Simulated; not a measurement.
One crystal and one scan (energy over volume and axial ratio) at two levels, PBE (plane waves to 420 eV, PAW, scalar-relativistic) and PBEsol (plane waves to 420 eV, PAW, scalar-relativistic), each from its own relaxed cell and on its own mesh. The cell shown is that of PBE.

hypothetical SiO2 (space group P4_2/nmc)

```xyz
6
Lattice="2.8362 0.0000 0.0000 0.0000 2.8362 0.0000 0.0000 0.0000 9.6906" Properties=species:S:1:pos:R:3 pbc="T T T"
Si     0.0000     0.0000     0.0000
Si     1.4181     1.4181     4.8453
O      0.0000     1.4181     0.8573
O      0.0000     1.4181     5.7026
O      1.4181     0.0000     3.9880
O      1.4181     0.0000     8.8333
```

The relaxed cell is deformed in two ways at once: its volume V is scaled, and at that volume it is stretched along z (the c axis of the conventional cell) so that c/a changes. Fractional atomic positions are held.

Energies are smeared free energies. SiO2 was placed on the given prototype; in this space group it isn't among the measured cells at hand, so it is a hypothetical phase, unless it forms under other conditions; the measured cells at hand have space group No. 92 or 136 or 152 or 180 (the last is high quartz, which is stable only when hot). SiO2 was relaxed with its symmetry unable to fall. It left the prototype's bonding and became layered: sheets of corner-sharing SiO4 tetrahedra are stacked along c with no Si–O bonds between them. Neither level has a dispersion correction, so the spacing of the sheets, and with it c and the volume, is poorly determined; the large differences in c and volume come mainly from this gap, not from the Si–O bonds. As the atoms are clamped, bonds stretch with the cell, which overstates energies and stresses. Percentages come from the unrounded values. Both scans cover V/V₀ from 0.960 to 1.040 and (c/a)/(c/a)₀ from 0.880 to 1.120.

```tsv
quantity	PBE	PBEsol	PBE − PBEsol
Lattice constant a (Å)	2.836	2.821	+0.015 (+0.5 %)
Lattice constant c (Å)	9.691	8.603	+1.088 (+13 %)
Relaxed volume (Å³/atom)	12.99	11.41	+1.58 (+14 %)
Band gap of the relaxed cell, no spin-orbit coupling (eV)	5.04	5.03	+0.01 (+0.2 %)
Modulus against c/a change at fixed volume, (3/4V)·∂²E/∂(ln c/a)² (fit, atoms clamped) (GPa)	50	53	-3 (-5 %)
```

PBE gives the higher value for: lattice constant a; lattice constant c; relaxed volume. PBE gives the lower value for: modulus against c/a change at fixed volume. They agree on: band gap of the relaxed cell, no spin-orbit coupling (within 1.5 %). Neither level is exact: the differences show how much the result hangs on the functional.

(Under strain, the slope of the energy per volume gives the stress and its curvature an elastic modulus.)
